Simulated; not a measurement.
CoP:
```
CoP
1.0
    5.00321     0.00000     0.00000
    0.00000     3.23229     0.00000
    0.00000     0.00000     5.46818
Co P
4 4
Direct
  0.50166   0.25000   0.69540
  0.49834   0.75000   0.30460
  0.99834   0.75000   0.19540
  0.00166   0.25000   0.80460
  0.69011   0.25000   0.08269
  0.30989   0.75000   0.91731
  0.80989   0.75000   0.58269
  0.19011   0.25000   0.41731
```

Relaxed with PBEsol. Special points in fractions of this cell's reciprocal vectors: Γ (0.000, 0.000, 0.000); X (0.500, 0.000, 0.000); S (0.500, 0.500, 0.000); Y (0.000, 0.500, 0.000); Z (0.000, 0.000, 0.500); U (0.500, 0.000, 0.500); R (0.500, 0.500, 0.500); T (0.000, 0.500, 0.500).

### Question
List the band energies nearest the Fermi level at these points for the unnamed program at the PBEsol level (PAW).

### Answer
In eV from the Fermi level; about four levels below and three above (degenerate sets whole), none deeper than 8.9 eV; points with the same levels are listed once.

```csv
k,below,above
Γ,-1.68 -1.35 -1.11 -0.41,0.87 0.89 1.97
X,-1.52 -1.52 -1.37 -1.37,0.18 0.18 0.42 0.42
S,-1.28 -1.28 -1.28 -1.28,0.42 0.42 0.42 0.42
Y,-1.27 -1.27 -0.04 -0.04,1.49 1.49 1.91 1.91
Z,-1.58 -1.58 -1.55 -1.55,0.09 0.09 0.25 0.25
U,-1.97 -1.97 -1.20 -1.20,0.27 0.27 1.53 1.53
R,-1.34 -1.34 -1.34 -1.34,1.53 1.53 1.53 1.53
T,-1.55 -1.55 -1.26 -1.26,0.18 0.18 0.98 0.98
```

Space group Pnma. The first step of the workflow began from a Materials Project structure, measured or hypothetical; the Crystallography Open Database files this formula in space group No. 62, but the cells were not matched. Its standing as an ambient phase is unchecked. Symmetry was held in the PBEsol relaxation; whether a distortion lowers the energy is not shown. The run is not spin-polarised.

Potentials: the later of the program's two PAW sets.
